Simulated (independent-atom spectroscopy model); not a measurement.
Photoelectron survey of BeH₂O₂

Material: BeH₂O₂, density 1.995 g/cm³ (from a DFT-relaxed cell). Peak areas are calculated for a homogeneous solid (computed cross sections, dipole angular factors, TPP-2M paths, tabulated binding energies of the elements, no chemical shifts). The TPP-2M gap parameter is set to 0, which shortens the paths if the solid is an insulator. Listed are full shells bound by more than 14 eV, with kinetic energy above 150 eV and area above 1 % of the strongest (a doublet is listed only if both partners pass the cuts on binding and kinetic energy, and then whole if its stronger partner passes 1 %); Auger lines and the 2s levels of N, O and F are left out, and shallow levels are bands in real solids.

Conditions: photon energy 1486.7 eV, 54.7° between source and analyser.

Peaks as binding energy (eV) (assignment, relative intensity): 111.5 (Be 1s, 4.4), 532.0 (O 1s, 100.0).

**Question.** How do the shares of the listed intensity compare with the atomic fractions?

**Answer.** O: 95.8 % of the intensity, 40.0 % of the atoms; Be: 4.2 % of the intensity, 20.0 % of the atoms. Subshell cross sections and mean free paths differ from peak to peak. No peak is listed for H (not excited, outside the range or under the cut).
